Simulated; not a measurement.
CoSi2 in space group P6/mmm (No. 191; Co on 1a, Si on 2d) at seven volumes, DFT-PBEsol with PAW potentials, shape and atoms relaxed at each. One row is withheld.

| V (Å³/atom) | P (GPa) |
|---|---|
| 11.043 | 18.96 |
| 11.407 | 11.59 |
| 11.771 | ? |
| 12.135 | 0.00 |
| 12.499 | -4.50 |
| 12.863 | -8.29 |
| 13.227 | -11.48 |

Q: Fit the shown pressures and predict the withheld one.

A: P = (3/2)B₀(x^(7/2) − x^(5/2))[1 + (3/4)(B′ − 4)(x − 1)] with x = (V₀/V)^(2/3). Least squares on the six rows gives V₀ = 12.135 Å³/atom, B₀ = 162 GPa, B′ = 4.55. At V = 11.771, x = 1.0205 and P = 5.29 GPa. The run itself gave 5.31 GPa.

A made-up cell: these elements were put on the sites of a structure type; neither database checked (COD, Materials Project) lists it. It is not the phase usual at ambient conditions (space group No. 225). Symmetry was held in the PBEsol relaxation. At this level the phase is dynamically unstable (imaginary phonons). The workflow began spin-polarised and lost its moments. The cell computed holds one magnetic atom, so no antiferromagnetic order was within reach.

Potentials: the later of the program's two PAW sets.
